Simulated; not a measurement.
FeCo (CsCl type)

```xyz
2
Lattice="2.8450 0.0000 0.0000 0.0000 2.8450 0.0000 0.0000 0.0000 2.8450" Properties=species:S:1:pos:R:3 pbc="T T T"
Fe     0.0000     0.0000     0.0000
Co     1.4225     1.4225     1.4225
```

Scan: atom 2 (Co, nearest neighbour Fe at 2.464 Å; its periodic images, 2.8 Å or more away, move with it) is displaced along Cartesian z, direction (0.000, 0.000, 1.000) in Cartesian axes, by s. The other atoms stay.

Method: PBE (plane waves to 420 eV, PAW, scalar-relativistic). k mesh 13×13×13 (Γ-centred), Fermi-Dirac smearing 0.05 eV. E stands for the smeared free energy. With partly filled bands, energies and forces of such displacements shift with the k mesh and the smearing. FeCo was relaxed with its symmetry unable to fall. Relaxed FeCo ends ferromagnetic. The PAW data are the program's earlier set. The magnetic order is the one the run started from; other orders were not tried. The zero of ΔE is the undisplaced structure. The last digit holds for this mesh only.

```csv
s (Å),ΔE (meV/cell)
-0.250,207.3
-0.200,130.9
-0.150,withheld
-0.100,31.8
-0.050,7.8
0.000,0.0
0.050,7.8
0.100,31.8
0.150,withheld
0.200,130.9
0.250,207.3
```

### Question
Fit an even polynomial form (powers 2, 4, 6) to the given rows and predict ΔE at s = 0.150.

### Answer
Least squares on the 9 given rows: ΔE = (3137)·s² + (4312)·s⁴ + (-22890)·s⁶, in meV/cell with s in Å; root-mean-square residual 0.04 meV/cell. At 0.150 the fit gives 72.5 meV/cell; the calculation gives 72.7 meV/cell, so the interpolation is off by -0.2 (-0.3 %). The quadratic term alone would give 70.6 meV/cell.

(For displaced atoms, the force is minus the slope of the energy, and its curvature is a force constant, which sets phonon frequencies.)
